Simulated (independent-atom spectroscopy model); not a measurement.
**Angle-resolved photoemission from 31 nm Bi₂Se₃ on Al₂O₃**

Simulated: angle-resolved photoelectron peak ratio of a uniform film on a substrate, with effective attenuation lengths from TPP-2M inelastic mean free paths (nominal band gaps) corrected for elastic scattering by the single-scattering albedo, Dirac-Hartree-Slater cross sections, magic-angle geometry in the dipole approximation. Angles are from the surface normal. Film Bi₂Se₃ (6.16 g/cm³) on Al₂O₃ (3.95 g/cm³), photon energy 9251.7 eV, peaks Bi 3p3/2 (film) and Al 1s (substrate).

Attenuation lengths: 8.76 nm for the film peak in the film, 10.8 nm for the substrate peak in the film and 12.7 nm in the substrate.

The ratio is R = R∞·[1 − exp(−d/(L_f cos θ))]/exp(−d/(L_s cos θ)), with L_f and L_s the first two lengths and R∞ = 1.571 the ratio of the bulk signals, which holds the third.

| emission angle (°) | film/substrate ratio |
| --- | --- |
| 0 | 26.8 |
| 10 | 28.1 |
| 20 | 32.5 |
| 30 | 42.4 |
| 40 | 65.7 |
| 45 | 90.1 |
| 50 | 136 |
| 55 | 233 |
